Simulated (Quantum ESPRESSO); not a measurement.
Field gradients of NaPF$_{6}$ from PBE PAW (JTH datasets; density from pw.x of a modified build of Quantum ESPRESSO, gradients reconstructed from it by a script), 30 Ha, k-mesh 5×5×5 through Γ:

```
CELL_PARAMETERS angstrom
      0.00000     3.85450     3.85450
      3.85450     0.00000     3.85450
      3.85450     3.85450     0.00000
ATOMIC_POSITIONS crystal
  Na 0.50000 0.50000 0.50000
  P  0.00000 0.00000 0.00000
  F  0.79057 0.79057 0.20943
  F  0.20943 0.20943 0.79057
  F  0.20943 0.79057 0.79057
  F  0.79057 0.20943 0.20943
  F  0.79057 0.20943 0.79057
  F  0.20943 0.79057 0.20943
```
Geometry: a computed entry of the Materials Project; it was not checked against measured cells. It is NaPF6 in Fm-3m; whether this form has been observed was not checked. Stability against distortions was not tested. Forces on the atoms reach 0.61 eV/Å at this level.

Vzz is the sum of three terms, each taken along its main axis: the smooth valence density, the ions (nucleus and frozen core) with the augmentation charges of all other spheres, and the all-electron minus smooth density in the atom's own sphere. The split hangs on the datasets.  Cores are frozen. Against all-electron runs on small test molecules, this scheme's |Vzz| missed by −6 to +4 % (−29 % in KF) on F.

```
site                        smooth valence density  ions and other spheres  own sphere  Vzz (a.u.)
--------------------------  ----------------------  ----------------------  ----------  ----------
F (atoms 3, 4, 5, 6, 7, 8)                  -0.293                   0.653  (withheld)  (withheld)
```

Task: What belongs in the gaps?

Result: 
- F (atoms 3, 4, 5, 6, 7, 8), own sphere: 1.696
- F (atoms 3, 4, 5, 6, 7, 8), Vzz (a.u.): 2.056
